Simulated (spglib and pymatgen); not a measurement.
Simulated powder pattern, Fe Kα, λ = 1.93735 Å (kinematic, ideal powder, no thermal factors, no anomalous dispersion; the 14 strongest lines at most, above 1 %, up to 2θ = 90°):

```csv
2θ (°),I/Imax (%)
30.29,15
30.82,13
35.52,100
39.84,69
43.24,21
43.50,12
44.80,15
51.75,14
63.01,19
64.22,23
64.71,13
69.76,12
77.38,9.8
81.90,12
```

### Question
Pick the candidate that matches the pattern.
A. ZrSe2, P-3m1 (No. 164), a = b = 3.8112 Å, c = 6.3999 Å, α = β = 90.00°, γ = 120.00°
B. ZrGe2, Cmcm (No. 63), a = 3.8114 Å, b = 15.2274 Å, c = 3.7743 Å, α = β = γ = 90.00°
C. ZrO2, P2₁/c (No. 14), a = 5.1540 Å, b = 5.2281 Å, c = 5.3297 Å, α = γ = 90.00°, β = 99.44°
D. ZrS2, P-3m1 (No. 164), a = b = 3.6914 Å, c = 6.0411 Å, α = β = 90.00°, γ = 120.00°

### Answer
C, ZrO2, P2₁/c (No. 14), a = 5.1540 Å, b = 5.2281 Å, c = 5.3297 Å, α = γ = 90.00°, β = 99.44°

Other candidates: ZrSe2, DFT-relaxed, Materials Project mp-2076; ZrS2, DFT-relaxed, Materials Project mp-1186; ZrGe2, DFT-relaxed, Materials Project mp-2430.

Coordinates from mp-2858 of the Materials Project (computed, not measured). Worked out with spglib and pymatgen to 0.01 Å.
